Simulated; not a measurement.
**Molecular dynamics of ThAgPO**

Level of theory: DFT, PBEsol, scalar-relativistic, no spin polarisation; plane waves to 420 eV with PAW datasets, 4×4×2 k-mesh, Gaussian smearing of 0.05 eV; PAW files: the program's generated set soft_2.

The chain of runs began from a structure of the Materials Project database, expanded in volume; all values here are this work's own. Such entries can be computed or ordered models and not known phases.

A 1×1×1 supercell of the relaxed crystal (8 atoms) starts from its ideal positions with Maxwell–Boltzmann velocities for 300 K; NVT with a Langevin thermostat, time step 1.5 fs.

```xyz
8
Lattice="3.951 0.000 0.000 0.000 3.951 0.000 0.000 0.000 8.587" Properties=species:S:1:pos:R:3 pbc="T T T"
Ag    3.951    0.000    4.294
Ag    1.975    1.975    4.294
O     0.000    0.000    8.587
O     1.975    1.975    8.587
P     3.951    1.975    2.581
P     1.975    3.951    6.006
Th    0.000    1.975    7.246
Th    1.975    3.951    1.342
```

Q: How do temperature, potential energy and pressure develop over the first steps?

A: Kinetic energy flows into the lattice: the temperature goes from 262 K to a minimum of 118 K at 27 fs and stands at 224 K after 45 fs, with the potential energy 24 meV/atom over the start. Starting from the bottom of their wells, the modes swing together and trade kinetic for potential energy, and the thermostat adds or takes energy besides: kinetic plus potential energy has changed by 19 meV/atom at the last step. On so few atoms its random kicks make the temperature jump from step to step. The run is far too short for thermal averages. The temperature counts 3N degrees of freedom, and the pressure holds the kinetic part.

| t (fs) | T (K) | E_pot − E_pot(0) (meV/atom) | P (GPa) | rms shift (Å) |
| --- | --- | --- | --- | --- |
| 0.0 | 262 | 0.0 | 0.20 | 0.000 |
| 4.5 | 287 | 1.7 | 0.15 | 0.022 |
| 9.0 | 221 | 6.7 | 0.13 | 0.042 |
| 13.5 | 209 | 13.5 | 0.24 | 0.059 |
| 18.0 | 186 | 20.4 | 0.38 | 0.075 |
| 22.5 | 145 | 24.3 | 0.48 | 0.085 |
| 27.0 | 118 | 26.5 | 0.56 | 0.092 |
| 31.5 | 161 | 25.8 | 0.56 | 0.095 |
| 36.0 | 136 | 24.5 | 0.47 | 0.096 |
| 40.5 | 179 | 23.8 | 0.43 | 0.096 |
| 45.0 | 224 | 23.9 | 0.38 | 0.094 |

Q: At t = 31.5 fs the atoms stand as follows. Give the forces (eV/Å).
```xyz
8
Lattice="3.951 0.000 0.000 0.000 3.951 0.000 0.000 0.000 8.587" Properties=species:S:1:pos:R:3 pbc="T T T"
Ag    3.922   -0.015    4.292
Ag    1.962    2.043    4.280
O     0.034   -0.052    8.529
O     2.041    1.801    8.567
P     4.005    1.935    2.611
P     2.014    4.051    5.946
Th   -0.023    1.952    7.220
Th    1.950    3.948    1.369
```

A: 
```
atom     Fx     Fy     Fz
 Ag1   0.20   0.25  -0.03
 Ag2   0.05  -0.26   0.01
  O3  -0.01  -0.21   0.37
  O4  -0.43   1.10   0.07
  P5  -0.25   0.12  -0.41
  P6  -0.23  -0.56   0.24
 Th7   0.35  -0.04   0.20
 Th8   0.32  -0.39  -0.45
```

Run time: 61 s on 8 threads of Arm Neoverse V1, on a shared host, peak memory 0.77 GiB.

These numbers lack spin–orbit coupling. The k-mesh is coarse, so small energy differences aren't converged.
